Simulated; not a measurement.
Relaxed-ion elastic tensor of BP (NiAs type, P6_3/mmc) in GPa (Voigt order), the unnamed program at the PBEsol level (PAW); density 3.43 g/cm³, 10.10 Å³ per atom.

```csv
,1,2,3,4,5,6
1,287,70.1,134,0.0,0.0,0.0
2,70.1,287,134,0.0,0.0,0.0
3,134,134,255,0.0,0.0,0.0
4,0.0,0.0,0.0,32.5,0.0,0.0
5,0.0,0.0,0.0,0.0,32.5,0.0
6,0.0,0.0,0.0,0.0,0.0,108
```

Q: Is the crystal mechanically stable?

A: Yes: the smallest eigenvalue of C is 32.5 GPa.

Q: Work out the Voigt, Reuss and Hill averages.

A: K_V = 167, K_R = 167, K_H = 167; G_V = 67.4, G_R = 50.9, G_H = 59.2 GPa.

Q: Give Young's modulus, Poisson's ratio, Pugh's ratio and the universal anisotropy index.

A: E = 9KG/(3K + G) = 159 GPa; ν = 0.34; K/G = 2.82 (ductile by the Pugh limit of 1.75); A_U = 5G_V/G_R + K_V/K_R − 6 = 1.62.

Q: Estimate the sound speeds and the Debye temperature.

A: v_l = √((K + 4G/3)/ρ) = 8460 m/s, v_t = √(G/ρ) = 4150 m/s, mean 4660 m/s; Θ = (h/k)(3n/4πV)^(1/3) v_m = 642 K.

Q: How much does each axis shrink under pressure?

A: Linear compressibilities β_i = Σ_j S_ij (j = 1 to 3): x 2.2, y 2.2, z 1.6 per TPa.

A made-up cell: these elements were put on the sites of a structure type; neither database checked (COD, Materials Project) lists it. It is not the phase usual at ambient conditions (space group No. 216). The PBEsol relaxation kept the symmetry of its start. At this level the phase is dynamically unstable (imaginary phonons). As this level gives no gap, shear constants depend on the k-mesh and smearing (Fermi–Dirac, 0.1 eV here). On the denser mesh and wider smearing of the elastic run this cell carries a stress of 0.3 GPa.

Potentials: the earlier of the program's two PAW sets. The files were generated under PBE; for other functionals the program regenerates the frozen cores, and for LDA and PBEsol the local potential too.
